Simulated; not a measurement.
Li (fcc (Cu type), Fm-3m), a = b = c = 4.182 Å, α = β = γ = 90.00°; the cell used has 1 atom.

Relaxed with PBE+D3(BJ).

### Question
Which orbitals make up the states near the Fermi level in PBE+D3(BJ) (plane waves, PAW)?

### Answer
Within 0.5 eV of the Fermi level: Li 2s 63 %, outside the projected shells 37 %. Projections are on Löwdin-orthogonalised atomic valence shells; empty p or d shells of many metals are not among them.

### Question
Tabulate the density of states.

### Answer
States/eV per cell of 1 atom, in 0.25 eV bins, energy from the Fermi level.

| E (eV) | total | Li 2s | Li 1s |
|---|---|---|---|
| -3.85 | 0.00 | 0.00 | 0.00 |
| -3.60 | 0.06 | 0.05 | 0.01 |
| -3.35 | 0.12 | 0.11 | 0.01 |
| -3.10 | 0.16 | 0.14 | 0.01 |
| -2.85 | 0.19 | 0.17 | 0.01 |
| -2.60 | 0.21 | 0.20 | 0.01 |
| -2.35 | 0.23 | 0.22 | 0.01 |
| -2.10 | 0.26 | 0.25 | 0.01 |
| -1.85 | 0.28 | 0.26 | 0.00 |
| -1.60 | 0.29 | 0.28 | 0.00 |
| -1.35 | 0.31 | 0.30 | 0.00 |
| -1.10 | 0.33 | 0.31 | 0.00 |
| -0.85 | 0.35 | 0.32 | 0.00 |
| -0.60 | 0.38 | 0.32 | 0.00 |
| -0.35 | 0.41 | 0.32 | 0.00 |
| -0.10 | 0.48 | 0.31 | 0.00 |
| 0.15 | 0.49 | 0.27 | 0.00 |
| 0.40 | 0.46 | 0.24 | 0.00 |
| 0.65 | 0.43 | 0.20 | 0.00 |
| 0.90 | 0.40 | 0.17 | 0.00 |
| 1.15 | 0.38 | 0.14 | 0.00 |
| 1.40 | 0.37 | 0.11 | 0.00 |
| 1.65 | 0.37 | 0.08 | 0.00 |
| 1.90 | 0.32 | 0.05 | 0.00 |
| 2.15 | 0.27 | 0.03 | 0.00 |
| 2.40 | 0.20 | 0.02 | 0.00 |
| 2.65 | 0.14 | 0.01 | 0.00 |
| 2.90 | 0.07 | 0.00 | 0.00 |
| 3.15 | 0.07 | 0.00 | 0.00 |
| 3.40 | 0.53 | 0.30 | 0.01 |
| 3.65 | 0.78 | 0.34 | 0.01 |
| 3.90 | 0.55 | 0.16 | 0.00 |
| 4.15 | 0.47 | 0.10 | 0.00 |
| 4.40 | 0.43 | 0.07 | 0.00 |
| 4.65 | 0.42 | 0.06 | 0.00 |

The first step of the workflow began from a Materials Project structure, measured or hypothetical; the Crystallography Open Database files this formula in space group No. 225, but the cells were not matched. It is not the phase usual at ambient conditions (space group No. 229). The cell was relaxed with PBE+D3(BJ) under the symmetry of its start; whether a distortion lowers the energy is not shown. The pairwise dispersion correction was not fitted to metals.

Potentials: the later of the program's two PAW sets.
